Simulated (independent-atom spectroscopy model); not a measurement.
**Ion backscattering of Cs₃Ag₉Sb₄S₁₂**

Material: Cs₃Ag₉Sb₄S₁₂, density 4.874 g/cm³ (from a DFT-relaxed cell). Calculated for a thin film: kinematic factor at the mean atomic weight, Rutherford cross section in the laboratory frame with L'Ecuyer screening, area = atoms × cross section. Energy loss, isotope splitting and nuclear resonances are left out, resolution is ideal, and atoms about as light as the ion give no peak.

Input settings:

```yaml
task: "rbs"
elements: ["Cs", "Ag", "Sb", "S"]
counts: [3, 9, 4, 12]
density: 4.874   # g/cm^3
ion: "H"
ion_energy: 0.3   # MeV
scattering_angle: 120   # deg
```

Conditions: 0.3 MeV ¹H ions, scattering angle 120°.

```
energy (keV)  assignment  relative intensity  kinematic factor  cross section (b/sr)
       273.0           S                15.8            0.9100                  6.50
       291.7          Ag               100.0            0.9724                  55.0
       292.6          Sb                52.2            0.9755                  64.5
       293.3          Cs                45.3            0.9775                  74.8
```

Question: How do the shares of the listed intensity compare with the atomic fractions?

Answer: Ag: 46.9 % of the intensity, 32.1 % of the atoms; Sb: 24.5 % of the intensity, 14.3 % of the atoms; Cs: 21.3 % of the intensity, 10.7 % of the atoms; S: 7.4 % of the intensity, 42.9 % of the atoms. The Rutherford cross section grows roughly as Z².
